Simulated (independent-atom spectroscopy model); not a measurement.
Model calculation of the specular X-ray reflectivity by Parratt recursion with Névot-Croce roughness and Henke factors; no beam divergence or background; θ is the grazing angle of incidence, not 2θ. Photon energy 8047.8 eV (λ = 1.5406 Å).

Q: A film of TiN lies on Si (density 2.33 g/cm³, roughness 0.97 nm). What thickness, density and surface roughness give this curve?

(θ (°), log₁₀ R): (0.100, -0.02), (0.150, -0.03), (0.200, -0.05), (0.250, -0.11), (0.300, -0.28), (0.350, -0.72), (0.400, -1.64), (0.450, -1.85), (0.500, -1.69), (0.550, -1.88), (0.600, -2.33), (0.650, -2.85), (0.700, -2.73), (0.750, -2.61), (0.800, -2.72), (0.850, -3.02), (0.900, -3.40), (0.950, -3.46), (1.000, -3.34), (1.050, -3.35), (1.100, -3.52), (1.150, -3.79), (1.200, -3.97), (1.250, -3.95), (1.300, -3.93), (1.350, -4.00), (1.400, -4.17), (1.450, -4.35), (1.500, -4.44), (1.550, -4.45), (1.600, -4.48), (1.650, -4.58), (1.700, -4.72), (1.750, -4.83), (1.800, -4.90), (1.850, -4.94), (1.900, -5.01), (1.950, -5.11), (2.000, -5.21), (2.050, -5.30)

A: The curve was made with thickness 15.3 nm, density 4.64 g/cm³ and roughness 0.46 nm. In a fit the fringe spacing fixes the thickness, the fringe contrast, and the critical angle where the film's is the higher one, the density, and the decay at high angle the roughness. Three successive clear minima on this grid, from 0.65° to 1.2°, give λ/(2Δsin θ) ≈ 16 nm without a refraction correction.
